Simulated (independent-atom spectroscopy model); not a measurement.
## X-ray reflectivity of GaAs / SiO₂

Model calculation of the specular X-ray reflectivity by Parratt recursion with Névot-Croce roughness and Henke factors; no beam divergence or background; θ is the grazing angle of incidence, not 2θ. Photon energy 6930.3 eV; layers from the top.

| layer | density (g/cm³) | thickness (nm) | roughness of its top (nm) |
| --- | --- | --- | --- |
| GaAs | 4.61 | 10.4 | 0.84 |
| SiO₂ | 2.2 | substrate | 0.91 |

| θ (°) | log₁₀ R |
| --- | --- |
| 0.1 | -0.01 |
| 0.15 | -0.02 |
| 0.2 | -0.03 |
| 0.25 | -0.06 |
| 0.3 | -0.26 |
| 0.35 | -0.48 |
| 0.4 | -0.77 |
| 0.45 | -1.16 |
| 0.5 | -1.64 |
| 0.55 | -2.24 |
| 0.6 | -2.72 |
| 0.65 | -2.63 |
| 0.7 | -2.51 |
| 0.75 | -2.50 |
| 0.8 | -2.59 |
| 0.85 | -2.76 |
| 0.9 | -3.02 |
| 0.95 | -3.37 |
| 1 | -3.80 |
| 1.05 | -4.07 |
| 1.1 | -3.99 |
| 1.15 | -3.87 |
| 1.2 | -3.83 |
| 1.25 | -3.87 |
| 1.3 | -4.00 |
| 1.35 | -4.20 |
| 1.4 | -4.48 |
| 1.45 | -4.83 |
| 1.5 | -5.16 |
| 1.55 | -5.25 |
| 1.6 | -5.15 |
| 1.65 | -5.09 |
| 1.7 | -5.10 |
| 1.75 | -5.19 |
| 1.8 | -5.34 |
| 1.85 | -5.57 |
| 1.9 | -5.86 |
| 1.95 | -6.19 |
| 2 | -6.43 |
| 2.05 | -6.47 |
| 2.1 | -6.42 |
| 2.15 | -6.41 |
| 2.2 | -6.47 |
| 2.25 | -6.59 |
| 2.3 | -6.77 |
| 2.35 | -7.01 |
| 2.4 | -7.30 |
| 2.45 | -7.59 |
| 2.5 | -7.78 |
| 2.55 | -7.83 |
| 2.6 | -7.84 |
| 2.65 | -7.88 |
| 2.7 | -7.98 |
| 2.75 | -8.13 |
| 2.8 | -8.33 |
| 2.85 | -8.59 |
| 2.9 | -8.87 |

The reflectivity stays below one half from 0.35° on. Away from its ends the grid shows 4 minima deeper than 0.02 in log₁₀ R, and log₁₀ R is -8.9 at 2.9°.
